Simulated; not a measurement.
LaF3:
```
LaF3
1.0
    4.12943     0.00000     0.00000
   -2.06471     3.57619     0.00000
    0.00000     0.00000     7.28677
La F
2 6
Cartesian
  2.06471   1.19206   5.46508
  0.00000   2.38413   1.82169
  0.00000   2.38413   6.70461
  2.06471   1.19206   0.58216
  2.06471   1.19206   3.06123
  0.00000   2.38413   4.22554
  0.00000   0.00000   1.82169
  0.00000   0.00000   5.46508
```

Relaxed with PBEsol. Special points in fractions of this cell's reciprocal vectors: Γ (0.000, 0.000, 0.000); M (0.500, 0.000, 0.000); K (0.333, 0.333, 0.000); A (0.000, 0.000, 0.500); L (0.500, 0.000, 0.500); H (0.333, 0.333, 0.500).

**Question.** List the band energies nearest the valence-band maximum at these points for the unnamed program at the PBEsol with spin–orbit coupling level (PAW).

**Answer.** In eV from the valence-band maximum; about four levels below and three above (degenerate sets whole), none deeper than 8.9 eV; points with the same levels are listed once.

```json
[
 {"k": "Γ", "below": "-0.42 -0.42 0.00 0.00", "above": "6.01 6.01 6.04 6.04"},
 {"k": "M", "below": "-0.54 -0.54 -0.29 -0.29", "above": "5.99 5.99 6.01 6.01"},
 {"k": "K", "below": "-0.45 -0.45 -0.34 -0.34", "above": "5.94 5.94 6.02 6.02"},
 {"k": "A", "below": "-0.51 -0.51 -0.51 -0.51", "above": "6.02 6.02 6.02 6.02"},
 {"k": "L", "below": "-0.69 -0.69 -0.69 -0.69", "above": "6.02 6.02 6.02 6.02"},
 {"k": "H", "below": "-0.50 -0.50 -0.48 -0.48", "above": "5.94 5.94 6.02 6.02 6.03 6.03"}
]
```

Space group P6_3/mmc. The first step of the workflow began from a Materials Project structure, measured or hypothetical; the Crystallography Open Database files this formula in space group No. 194, but the cells were not matched. Whether it is the stable phase at ambient conditions was not checked. The cell was relaxed with PBEsol under the symmetry of its start; its stability against distortions is not shown here.

Potentials: the later of the program's two PAW sets.
